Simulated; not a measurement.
Input file of a DFT run on RbAcTe2 with the program:

```yaml
crystal:
  lattice:
    - [2.3760082596, 1.3717890081, 8.273424827]
    - [-2.3760082596, 1.3717890081, 8.273424827]
    - [0.0, -2.7435780168, 8.2734248269]
  atoms:
    - { symbol: Rb, position: [0.5, 0.5, 0.5] }
    - { symbol: Ac, position: [0.0, 0.0, 0.0] }
    - { symbol: Te, position: [0.2612876357, 0.2612876357, 0.2612876357] }
    - { symbol: Te, position: [0.7387123643, 0.7387123643, 0.7387123643] }
basis:
  ecutwfc: 600
  ecutrho_ratio: 5
kpoints:
  mp_grid: { grid: [4, 4, 4] }
hamiltonian:
  xc: lda
scf:
  occupations: { method: gaussian, width: 0.05 }
output:
  forces: true
  stress: true
  eigenvalues: true
relax:
  f_tol: 0.01
  max_steps: 40
  cell: { stress_tol: 0.1, fix: [volume] }
```

Launched as:
```sh
dft run input.yaml --threads 4 --pin off --max-ram 4096MiB --backend cpu --events-out ev --progress --plain --runs-dir out
```

The cell came from substitution into a structure type; whether the compound takes it is for experiment to say.

Problem. What will the run give?

Solution. Energy lowered by 0.6 meV/atom, pressure 0.0 GPa, gap on the mesh 1.66 eV (LDA, scalar-relativistic).

The output:

```
Pseudopotentials: kind: paw
Pseudopotential: Rb, paw, valence charge 9, recommended cutoff 420 eV (normal), Rb.paw
Pseudopotential: Ac, paw, valence charge 21, recommended cutoff 590 eV (normal), Ac.paw
Pseudopotential: Te, paw, valence charge 16, recommended cutoff 420 eV (normal), Te.paw
Crystal: 4 atoms, lattice volume = 161.798 Å³
Basis set: ecut = 600 eV, 5403 PW (Γ), FFT grids on a1−a3, a2−a3, a3
Bands: 38, of which v1, the nominal top of the filled ones, is band 31 counted from 1 (30 counted from 0)
Symmetry: 12 space group operations
Space group: R-3m (ITA 166), of the structure as read, at distance tolerance 5.4e-5 Å
k-points: 13 of 64
Initial density: superposition of atomic densities (chi_scale 0.1, normalization cell, long waves kept (reshape's long-wave potential 0.01 eV rms))
Initial wavefunctions: pseudopotential atomic-orbital guess
Functional: x = slater, c = lda
```

SCF trace (energy estimate counted from the last row; the run made several SCF loops, for ionic steps, more bands or searches for a lower state, numbered loop.iteration):
```tsv
iteration	ΔE (eV)	density residual (eV)
1.1	-1.566	4.57e0
1.2	-0.167	4.33e-1
1.3	-0.015	6.33e-2
1.4	2.7e-03	3.48e-3
1.5	2.5e-03	3.59e-4
1.6	2.5e-03	2.36e-5
1.7	2.4e-03	1.50e-6
1.8	2.4e-03	1.32e-7
1.9	2.4e-03	5.31e-9
2.1	-4.4e-04	2.47e-3
2.2	4.5e-04	2.88e-4
2.3	4.8e-04	1.31e-5
2.4	4.8e-04	1.21e-6
…	…	…
4.1	9.5e-05	2.63e-8
4.2	0.000	8.16e-9
4.3	0.000	1.01e-9
4.4	0.000	1.15e-10
```

```
SCF converged after 4 iterations
Free energy (F): -32507.216663 eV
E sigma→0 (E₀):  -32507.216663 eV
Fermi energy:    7.650379 eV
--- Per-component energies (eV) ---
  E_band       = -1328.027332
  E_kinetic    = 956.482922
  E_local      = -7781.316170  (includes V_loc(G=0)·N_el)
  E_nonlocal   = 207.435949
  E_hartree    = 3554.940747
  E_xc         = -991.788291
  E_vxc        = -573.597021  (∫ρ·V_xc dr)
  E_paw        = -22842.301496  (= ΣΔE_a)
  E_vpaw       = -1246.915446  (= ΣTr[D̂ρ^β])
  E_aug_tail   = 0.000736  (compensation charges beyond the density's cutoff)
  E_ewald      = -5612.659239
  E_core_change = 1.988179  (= ΣΔE_core)
  E_smearing   =  0.000000  (= −TS)
--- Forces (eV/Å), atoms counted from 1 ---
  atom   1  Rb     0.00000000     0.00000000     0.00000000
  atom   2  Ac     0.00000000     0.00000000     0.00000000
  atom   3  Te     0.00000000     0.00000000     0.00182748
  atom   4  Te     0.00000000     0.00000000    -0.00182748
--- Stress (GPa, compression-positive) ---
        0.025397       0.000000       0.000000
        0.000000       0.025397       0.000000
        0.000000       0.000000      -0.025708
  P = ⅓ Tr σ = 0.0084 GPa (0.084 kbar)
--- Relaxed structure (3 steps of the walk, 3 accepted, 1 SCFs on fresh bases) ---
  F+E_penalty+E_count = -32507.21666315 eV   max|allowed force component| = 1.827e-3 eV/Å   (the final SCF, on the basis selected at the relaxed cell)
  cell:  # Å, volume = 161.7975 Å³
    - [2.38067, 1.37448, 8.24105]
    - [-2.38067, 1.37448, 8.24105]
    - [0.00000, -2.74896, 8.24105]
  atoms:
    - { symbol: Rb, position: [0.50000, 0.50000, 0.5] }
    - { symbol: Ac, position: [0.00000, 0.00000, 0.00000] }
    - { symbol: Te, position: [0.26049, 0.26049, 0.26049] }
    - { symbol: Te, position: [0.73951, 0.73951, 0.73951] }
```

Cost: 23 s on 4 threads of Arm Neoverse N1 (shared host), peak memory 0.91 GiB.

Kohn–Sham gaps of semilocal functionals lie under measured ones, often by a third or more. Scalar-relativistic only: spin–orbit splittings of the heavy atoms' levels are missing.
